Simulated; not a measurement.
ZrC (CsCl type, space group No. 221) at seven volumes, PBEsol in a plane-wave PAW code, scaled uniformly. One row is withheld.

| V (Å³/atom) | P (GPa) |
|---|---|
| 10.994 | 23.50 |
| 11.356 | 14.45 |
| 11.718 | 6.67 |
| 12.081 | 0.00 |
| 12.443 | -5.74 |
| 12.806 | ? |
| 13.168 | -14.97 |

### Question
Fit the shown pressures and predict the withheld one.

### Answer
P = (3/2)B₀(x^(7/2) − x^(5/2))[1 + (3/4)(B′ − 4)(x − 1)] with x = (V₀/V)^(2/3). Least squares on the six rows gives V₀ = 12.081 Å³/atom, B₀ = 206 GPa, B′ = 4.01. At V = 12.806, x = 0.9619 and P = -10.68 GPa. The run itself gave -10.70 GPa.

Space group Pm-3m (CsCl type). A made-up cell: these elements were put on the sites of a structure type; neither database checked (COD, Materials Project) lists it. It is not the phase usual at ambient conditions (space group No. 225). The cell was relaxed with PBEsol under the symmetry of its start. At this level the phase is mechanically unstable. No spin polarisation was allowed.

Potentials: the earlier of the program's two PAW sets. The files were generated under PBE; for other functionals the program regenerates the frozen cores, and for LDA and PBEsol the local potential too.
